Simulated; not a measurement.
Starting cell, hypothetical NbP (CsCl type):

```yaml
crystal:
  lattice:
    - [6.15833, 0.00000, 0.00000]
    - [3.07917, 3.07917, 0.00000]
    - [3.07917, 0.00000, 3.07917]
  atoms:
    - { symbol: Nb, position: [0.00000, 0.00000, 0.00000] }
    - { symbol: Nb, position: [0.50000, 0.00000, 0.00000] }
    - { symbol: P, position: [0.75000, 0.50000, 0.50000] }
    - { symbol: P, position: [0.25000, 0.50000, 0.50000] }
```

The atoms are displaced by Q × the pattern below (from a DFPT mode at R = (0.5, 0.5, 0.5), largest move 1; Q in Å), at fixed cell. It is one choice among 3 degenerate patterns. (q is in reciprocal vectors of the primitive cell; the cell shown is doubled to hold the pattern.)

| atom | x | y | z |
|---|---|---|---|
| P3 | 0.000 | 0.000 | 1.000 |
| P4 | 0.000 | 0.000 | -1.000 |

Atoms not listed stay in place.

All values below come from PBEsol (plane waves to 420 eV, PAW, scalar-relativistic). k mesh 15×15×15 (Γ-centred), Fermi-Dirac smearing 0.05 eV. The energy includes the smearing's −TS. With partly filled bands, energies and forces of such displacements shift with the k mesh and the smearing. NbP is run without spin polarisation. NbP was placed on the CsCl prototype; in this space group it isn't among the measured cells at hand, so it is a hypothetical phase, unless it forms under other conditions. NbP was relaxed with its symmetry unable to fall. The zero of ΔE is the undisplaced structure. The last digit holds for this mesh only.

```csv
Q (Å),ΔE (meV/cell)
-0.180,343.3
-0.150,239.5
-0.120,withheld
-0.090,86.8
-0.060,38.7
-0.030,9.7
0.000,0.0
0.030,9.7
0.060,38.7
0.090,86.8
0.120,withheld
0.150,239.5
0.180,343.3
```

Q: Fit an even polynomial form (powers 2, 4) to the given rows and predict ΔE at Q = -0.120.

A: Least squares on the 11 given rows: ΔE = (10760)·Q² + (-5004)·Q⁴, in meV/cell with Q in Å; root-mean-square residual 0.05 meV/cell. At -0.120 the fit gives 153.9 meV/cell; the calculation gives 153.8 meV/cell, so the interpolation is off by 0.1 (+0.1 %). The quadratic term alone would give 154.9 meV/cell.

(For displaced atoms, the force is minus the slope of the energy, and its curvature is a force constant, which sets phonon frequencies.)
